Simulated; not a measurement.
AlCrB (Cmcm), relaxed with PBE (plane waves, PAW): a = 3.002 Å, b = 13.893 Å, c = 2.967 Å, α = 90.00°, β = 90.00°, γ = 90.00°.

```
Item            Result
--------------  ------
ΔH_f (eV/atom)   -0.38
```

The same phase is relaxed and computed with PBEsol in the same code. What are the cell and these values now?

a = 2.967 Å, b = 13.831 Å, c = 2.946 Å, α = β = γ = 90.00°.

- ΔH_f (eV/atom) = -0.41

Typed or built starts, not in the databases checked: AlCrB, Cmcm (Al on 4c, B on 4c, Cr on 4c). Began spin-polarised and lost the moments: AlCrB, Cmcm (Al on 4c, B on 4c, Cr on 4c) with PBE; AlCrB, Cmcm (Al on 4c, B on 4c, Cr on 4c) with PBEsol. All cells were relaxed under the symmetry of their starts (and spin orders); stability against distortions was not tested throughout.

Potentials: the earlier of the program's two PAW sets. The files were generated under PBE; for other functionals the program regenerates the frozen cores, and for LDA and PBEsol the local potential too.

The program is a plane-wave DFT code.

Formation energies count from the lowest solids of the elements computed at the same level, not from gases.
